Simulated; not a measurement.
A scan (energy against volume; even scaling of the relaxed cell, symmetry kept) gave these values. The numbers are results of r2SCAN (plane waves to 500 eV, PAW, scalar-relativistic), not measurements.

Bulk modulus at fixed cell shape B₀ (third-order Birch-Murnaghan fit): 44.7 GPa
Pressure derivative B₀′ (fit): 4.2
Equilibrium volume of the fit: 32.39 Å³/atom

Q: Of these crystals, all scanned alike, which one is it?
A) Ti₃Al (D019 type, space group P6_3/mmc)
B) SiC (wurtzite)
C) hypothetical PbS (space group P6_3/mmc)

A: C, hypothetical PbS (space group P6_3/mmc). The others have, for the bulk modulus at fixed cell shape: Ti3Al 121 GPa, SiC 228 GPa

All were relaxed with their symmetry unable to fall. PbS was placed on the wurtzite prototype; in this space group it isn't among the measured cells at hand, so it is a hypothetical phase, unless it forms under other conditions; the measured ambient cells at hand have space group No. 225. Spin-orbit coupling is left out. The relaxation of PbS began in P6_3mc and ended in this group. Ti3Al is run without spin polarisation. With the shape held, the modulus is that of even scaling; a crystal free to change shape is softer.

(A scan under strain: stresses follow from slopes of the energy per volume, elastic moduli from its curvatures.)
